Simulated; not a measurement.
Input and command of a plane-wave DFT calculation:

```yaml
crystal:
  lattice:
    - [5.5548269678, 0.0, 0.0]
    - [0.0, 5.5548269678, 0.0]
    - [0.0, 0.0, 5.5548269678]
  atoms:
    - { symbol: Cd, position: [0.0, 0.5, 0.25] }
    - { symbol: Cd, position: [0.0, 0.5, 0.75] }
    - { symbol: Cd, position: [0.25, 0.0, 0.5] }
    - { symbol: Cd, position: [0.75, 0.0, 0.5] }
    - { symbol: Cd, position: [0.5, 0.75, 0.0] }
    - { symbol: Cd, position: [0.5, 0.25, 0.0] }
    - { symbol: Ga, position: [0.0, 0.0, 0.0] }
    - { symbol: Ga, position: [0.5, 0.5, 0.5] }
basis:
  ecutwfc: 500
kpoints:
  mp_grid: { grid: [4, 4, 4] }
hamiltonian:
  xc: r2scan
scf:
  occupations: { method: gaussian, width: 0.1 }
  lower_state_search: "off"
output:
  forces: true
  stress: true
  eigenvalues: true
```

```bash
dft run input.yaml --threads 1 --pin off --max-ram 2560MiB --backend cpu --events-out ev --progress --plain --runs-dir out
```

Processor: Intel(R) Xeon(R) 6975P-C (Granite Rapids), 1 thread, on a host shared with other jobs.

Q: Estimate time, memory and problem size.

A: About 10 s on 1 thread of Intel(R) Xeon(R) 6975P-C (Granite Rapids), on a shared host, peak memory 0.94 GiB. It solves 88 bands at 10 k points (the mesh reduced by the symmetry that the task leaves, which can be less than the crystal's) with about 4385 plane waves, in 8 SCF iterations.
